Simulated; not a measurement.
## Energy ranking of HfPb₂ structures

Method: DFT PBE, scalar-relativistic, plane waves, PAW. Settings: cutoff 420 eV, Γ-centred meshes spaced at most about 0.3 Å⁻¹, and about 0.25 Å⁻¹ or finer for metals (2π included), Gaussian smearing. No spin polarisation.

Formation energies are uncorrected and refer to the elements' standard structures at the same level.

Temperature and zero-point effects are left out. Only the structures computed here compete, so a lower one can exist. Spin–orbit coupling, which can matter for Hf and Pb, is left out.

Invented guesses were relaxed alike, and ends that match in structure were merged. ΔE counts from the first row. Coordination counts all near atoms (those within 1.25 times the shortest distance at each site; a plus sign parts nearer from farther groups). The ends were matched against large subsets of the Crystallography Open Database and the Materials Project, so a missing match doesn't prove that a structure is unreported.

| # | reached from | type and space group | atoms | Å³/atom | coordination | ΔE (meV/atom) | gap on mesh (eV) | in databases |
| --- | --- | --- | --- | --- | --- | --- | --- | --- |
| 1 | close-packed layers stacked ABC | P-3m1 (No. 164) | 3 | 26.8 | Hf 12, Pb 12 | 0 | 0.00 | no match |
| 2 | MoSi2 (C11b) type (I4/mmm) | MoSi2 (C11b), I4/mmm (No. 139) | 3 | 25.7 | Hf 8+6, Pb 14 | 63 | 0.00 | no match |
| 3 | ordered superstructure of omega | P6/mmm (No. 191) | 3 | 26.9 | Hf 2+12, Pb 5+6 | 223 | 0.00 | no match |
| 4 | cubic Laves (C15) type (Fd-3m) | cubic Laves (C15), Fd-3m (No. 227) | 6 | 28.7 | Hf 16, Pb 6+6 | 543 | 0.00 | no match |

The lowest: Space group P-3m1 (No. 164), trigonal, a = 3.409 Å, c = 7.982 Å. Around Hf lie 6 Pb at 3.20 Å and 6 Hf at 3.41 Å; around Pb lie 3 Hf at 3.20 Å and 9 Pb at 3.41–3.53 Å. Its energy over the elements is +0.13 eV/atom. The separate elements lie lower, so it is unstable against them. An observed structure of this formula, if there is one, may be missing.

```xyz
3
Lattice="3.4087 0.0000 0.0000 -1.7043 2.9520 0.0000 0.0000 0.0000 7.9818" Properties=species:S:1:pos:R:3 pbc="T T T"
Hf    0.0000    0.0000    0.0000
Pb    0.0000    1.9680    2.5255
Pb    1.7043    0.9840    5.4563
```

The second: Space group I4/mmm (No. 139), tetragonal, a = 3.847 Å, c = 10.432 Å. Hf has 8 Pb at 3.18 Å, 2 Pb at 3.58 Å and 4 Hf at 3.85 Å; Pb has 4 Hf at 3.18 Å, 5 Pb at 3.28–3.34 Å, 1 Hf at 3.58 Å and 4 Pb at 3.85 Å. Counting all near atoms, the first has Hf 12, Pb 12 and the second has Hf 8+6, Pb 14. Cells relaxed within their symmetry can be saddle points.

```
CELL_PARAMETERS angstrom
-1.92363 1.92363 5.21598
1.92363 -1.92363 5.21598
1.92363 1.92363 -5.21598
ATOMIC_POSITIONS crystal
Hf 0.00000 0.00000 0.00000
Pb 0.65714 0.65714 0.00000
Pb 0.34286 0.34286 0.00000
```

Some candidate types were left out of the draw beforehand, so a known form may be missing.
